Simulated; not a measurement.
**Profile along the Ta–N line in hypothetical TaN (space group Pm-3m)**

hypothetical TaN (space group Pm-3m)

```
TaN
1.0
    4.21319     0.00000     0.00000
    0.00000     4.21319     0.00000
    0.00000     0.00000     4.21319
Ta N
3 3
Cartesian
  0.00000   2.10660   2.10660
  2.10660   0.00000   2.10660
  2.10660   2.10660   0.00000
  2.10660   0.00000   0.00000
  0.00000   2.10660   0.00000
  0.00000   0.00000   2.10660
```

Fields along a shortest Ta–N line of a {100} plane (2.11 Å), from Ta to N, interpolated on the slice's grid (step about 0.2 Å). Calculation: PBEsol (plane waves to 420 eV, PAW, scalar-relativistic). k mesh 11×11×11. Inside the PAW spheres the values are not all-electron values, and peaks at nuclei hang on which shells count as valence. Spin-orbit coupling is left out, though Ta is heavy. TaN is run without spin polarisation. TaN was placed on the given prototype; in this space group it isn't among the measured cells at hand, so it is a hypothetical phase, unless it forms under other conditions; the measured ambient cells at hand have space group No. 189. TaN was relaxed with its symmetry unable to fall.

| distance from Ta (Å) | valence electron density (e/Å³) | electron localisation function |
|---|---|---|
| 0.00 | 3.07 | x |
| 0.11 | 3.34 | x |
| 0.21 | 3.94 | x |
| 0.32 | 4.47 | x |
| 0.42 | 4.52 | 0.61 |
| 0.53 | 4.02 | 0.73 |
| 0.63 | 3.15 | 0.71 |
| 0.74 | 2.19 | 0.60 |
| 0.84 | 1.39 | 0.41 |
| 0.95 | 0.90 | 0.24 |
| 1.05 | 0.70 | 0.21 |
| 1.16 | 0.71 | 0.36 |
| 1.27 | 0.86 | 0.59 |
| 1.37 | 1.13 | 0.76 |
| 1.48 | 1.56 | 0.81 |
| 1.58 | 2.17 | 0.79 |
| 1.69 | 2.86 | 0.68 |
| 1.79 | 3.40 | x |
| 1.90 | 3.61 | x |
| 2.00 | 3.58 | x |
| 2.11 | 3.53 | x |

x: too close to a nucleus for the ELF to mean much.

Density on the Ta–N line (2.11 Å) at its density minimum, 1.1 Å from Ta: 0.68 e/Å³. ELF at that point: 0.3.
